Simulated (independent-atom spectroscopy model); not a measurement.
## X-ray reflectivity of In / Si

Calculated: specular X-ray reflectivity by Parratt recursion with Névot-Croce roughness and Henke factors; no beam divergence or background; θ is the grazing angle of incidence, not 2θ. Photon energy 10000 eV; layers from the top.

```
layer  density (g/cm³)  thickness (nm)  roughness of its top (nm)
   In             7.26             2.6                       0.21
   Si             2.33       substrate                       0.81
```

(θ (°), log₁₀ R): (0.100, -0.03), (0.150, -0.05), (0.200, -0.51), (0.250, -0.87), (0.300, -1.11), (0.350, -1.30), (0.400, -1.48), (0.450, -1.64), (0.500, -1.79), (0.550, -1.94), (0.600, -2.08), (0.650, -2.23), (0.700, -2.38), (0.750, -2.52), (0.800, -2.67), (0.850, -2.82), (0.900, -2.97), (0.950, -3.13), (1.000, -3.27), (1.050, -3.42), (1.100, -3.56), (1.150, -3.68), (1.200, -3.80), (1.250, -3.90), (1.300, -3.98), (1.350, -4.06), (1.400, -4.12), (1.450, -4.18), (1.500, -4.23), (1.550, -4.28), (1.600, -4.33), (1.650, -4.38), (1.700, -4.43), (1.750, -4.49), (1.800, -4.54), (1.850, -4.60), (1.900, -4.65), (1.950, -4.71), (2.000, -4.77), (2.050, -4.82), (2.100, -4.88), (2.150, -4.94), (2.200, -4.99), (2.250, -5.05), (2.300, -5.10), (2.350, -5.15), (2.400, -5.20), (2.450, -5.25), (2.500, -5.30), (2.550, -5.35), (2.600, -5.40), (2.650, -5.45), (2.700, -5.50), (2.750, -5.55), (2.800, -5.60), (2.850, -5.65), (2.900, -5.69), (2.950, -5.74), (3.000, -5.79), (3.050, -5.83)

The reflectivity stays below one half from 0.2° on. Away from its ends the grid shows no minima deeper than 0.02 in log₁₀ R, and log₁₀ R is -5.8 at 3.05°.
